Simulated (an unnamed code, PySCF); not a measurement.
**What different calculations give for BeF2 (SMILES [F][Be][F])**

| quantity | value | level | conditions |
|---|---|---|---|
| dipole moment | 0.00 D | HF/def2-TZVPD, PySCF | [1] |
| dipole moment | 0.00 D | M06-2X/def2-TZVPD, PySCF | [1] |
| dipole moment | 0.00 D | PBE/def2-TZVPD, PySCF | [1] |
| dipole moment | 0.00 D | PBE0/def2-TZVPD, PySCF | [2] |
| dipole moment | 0.00 D | ωB97X/def2-TZVPD, PySCF | [2] |
| highest occupied level | -17.18 eV | HF/def2-TZVPD, PySCF | [1] |
| highest occupied level | -13.95 eV | M06-2X/def2-TZVPD, PySCF | [1] |
| highest occupied level | -9.77 eV | PBE/def2-TZVPD, PySCF | [1] |
| highest occupied level | -11.81 eV | PBE0/def2-TZVPD, PySCF | [2] |
| highest occupied level | -14.38 eV | ωB97X/def2-TZVPD, PySCF | [2] |
| mean static polarisability | 11.3 bohr³ | HF/def2-TZVPD, PySCF | [1] |
| mean static polarisability | 13.1 bohr³ | M06-2X/def2-TZVPD, PySCF | [1] |
| mean static polarisability | 15.1 bohr³ | PBE/def2-TZVPD, PySCF | [1] |
| mean static polarisability | 13.7 bohr³ | PBE0/def2-TZVPD, PySCF | [2] |
| mean static polarisability | 13.9 bohr³ | ωB97X/def2-TZVPD, PySCF | [2] |
| orbital gap | 18.11 eV | HF/def2-TZVPD, PySCF | [1] |
| orbital gap | 13.34 eV | M06-2X/def2-TZVPD, PySCF | [1] |
| orbital gap | 8.32 eV | PBE/def2-TZVPD, PySCF | [1] |
| orbital gap | 11.07 eV | PBE0/def2-TZVPD, PySCF | [2] |
| orbital gap | 15.30 eV | ωB97X/def2-TZVPD, PySCF | [2] |
| atomisation energy De | 305.6 kcal/mol | CCSD(T)/CBS(def2-TZVPPD,def2-QZVPPD), the unnamed code | [3] |

[1] gas phase, geometry r2SCAN-D4/def2-TZVP. [2] gas phase, geometry PBE0-D3(BJ)/def2-TZVP. [3] geometry B3LYP-D3(BJ)/def2-TZVP (unnamed code). Frozen core, no spin-orbit coupling.

Read each number with its level of theory.
